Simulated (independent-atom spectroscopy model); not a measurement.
X-ray reflectivity of InP / Pt / TaN / Au / Si

Calculated: specular X-ray reflectivity by Parratt recursion with Névot-Croce roughness and Henke factors; no beam divergence or background; θ is the grazing angle of incidence, not 2θ. Photon energy 8047.8 eV; layers from the top.

```csv
layer,density (g/cm³),thickness (nm),roughness of its top (nm)
InP,4.56,31.5,0.99
Pt,20.58,11.6,0.27
TaN,13.11,46.2,0.83
Au,18.74,18.8,0.2
Si,2.33,substrate,0.46
```

(θ (°), log₁₀ R): (0.060, -0.02), (0.070, -0.02), (0.080, -0.02), (0.090, -0.02), (0.100, -0.03), (0.110, -0.03), (0.120, -0.03), (0.130, -0.04), (0.140, -0.04), (0.150, -0.05), (0.160, -0.05), (0.170, -0.05), (0.180, -0.06), (0.190, -0.06), (0.200, -0.07), (0.210, -0.08), (0.220, -0.09), (0.230, -0.10), (0.240, -0.11), (0.250, -0.12), (0.260, -0.14), (0.270, -0.17), (0.280, -0.22), (0.290, -0.30), (0.300, -0.48), (0.310, -0.96), (0.320, -1.26), (0.330, -0.64), (0.340, -0.46), (0.350, -0.46), (0.360, -0.55), (0.370, -0.75), (0.380, -1.01), (0.390, -0.95), (0.400, -0.68), (0.410, -0.52), (0.420, -0.44), (0.430, -0.42), (0.440, -0.45), (0.450, -0.50), (0.460, -0.58), (0.470, -0.64), (0.480, -0.65), (0.490, -0.60), (0.500, -0.53), (0.510, -0.49), (0.520, -0.47), (0.530, -0.48), (0.540, -0.52), (0.550, -0.59)

The reflectivity stays below one half from 0.29° on. Away from its ends the grid shows 3 minima deeper than 0.02 in log₁₀ R, and log₁₀ R is -0.6 at 0.55°.
